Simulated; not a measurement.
Data sheet: AgPt (DFT)

AgPt:
```yaml
crystal:
  lattice:
    - [2.74691, 0.00000, 0.00000]
    - [0.00000, 2.74691, 0.00000]
    - [0.00000, 0.00000, 4.16935]
  atoms:
    - { symbol: Ag, position: [0.00000, 0.00000, 0.00000] }
    - { symbol: Pt, position: [0.50000, 0.50000, 0.50000] }
```

Space group P4/mmm (No. 123), L1₀ or tetragonal B2; conventional cell a = b = 2.7469 Å, c = 4.1694 Å, α = β = γ = 90.00°.

Method: DFT-PBEsol with PAW potentials. The cell and atoms are relaxed at this level. Other levels are named where they apply.

Cell and energy:

```yaml
volume_per_atom: 15.73 Å³
density: 15.99 g/cm³
Formation energy from the elements (no fitted shifts): 0.056 eV/atom
```

Electronic structure:

```yaml
electronic_character: metallic (no gap)
Density of states at the Fermi level: 0.61 states/eV per atom (mean over ±0.08 eV)
Gap with spin–orbit coupling: none (metallic)
```

Mechanics:

```yaml
Bulk modulus (Birch–Murnaghan fit): 189 GPa
Pressure derivative B′: 5.6
Elastic constants (relaxed ions, GPa): C11 = 322, C12 = 115, C13 = 156, C33 = 225, C44 = 57.6, C66 = 17.0
mechanical_stability: stable (all eigenvalues of C positive)
hill_bulk_and_shear_moduli: 190 and 47.7 GPa
Young's modulus: 132 GPa
Poisson's ratio: 0.38
debye_temperature_from_the_elastic_constants: 232 K
```

Phonons:

```yaml
highest_zone_centre_frequency: 23.3 meV
zone_centre_stability: no imaginary mode at Γ
```

The start of the workflow was typed in or built on a structure type; neither database checked (COD, Materials Project) lists it. Whether it is the stable phase at ambient conditions was not checked. The cell was relaxed with PBEsol under the symmetry of its start. The run is not spin-polarised. As this level gives no gap, shear constants depend on the k-mesh and smearing (Fermi–Dirac, 0.1 eV here). As this level gives no gap, phonon frequencies hold no LO–TO term and depend on the k-mesh and smearing (Fermi–Dirac, 0.1 eV here). Axis ratios of metals converge slowly with the k-mesh, so a and c are less sure than the volume. On the denser mesh and wider smearing of the elastic run this cell carries a stress of 0.4 GPa. The references are the lowest solids computed at this level, not always the standard phases. Spin–orbit coupling is left out wherever it is not named.

Potentials: the earlier of the program's two PAW sets. The files were generated under PBE; for other functionals the program regenerates the frozen cores, and for LDA and PBEsol the local potential too.
